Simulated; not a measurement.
Question: SrGa2H2 in space group P-3m1 (No. 164; Sr on 1a, Ga on 2d, H on 2d) is relaxed with PBE (plane waves, PAW). What lattice parameters of the conventional cell result?

Answer: a = 4.419 Å, c = 4.724 Å.

Question: Give the free coordinates with the occupied sites.

Answer: In one choice of origin and axes:

| atom | site | symmetry | x | y | z |
|---|---|---|---|---|---|
| Sr | 1a | -3m. | 0.0000 | 0.0000 | 0.0000 |
| Ga | 2d | 3m. | 0.3333 | 0.6667 | 0.4655 |
| H | 2d | 3m. | 0.3333 | 0.6667 | 0.1048 |

Question: Is it a metal or does it have a gap at this level?

Answer: No gap at this level.

The workflow started from a Materials Project entry (that database holds measured and hypothetical structures alike); the Crystallography Open Database files this formula in space group No. 164, but the cells were not matched. Whether it is the stable phase at ambient conditions was not checked. Symmetry was held in the PBE relaxation; its stability against distortions is not shown here. Spin–orbit coupling is left out wherever it is not named.

Potentials: the later of the program's two PAW sets.
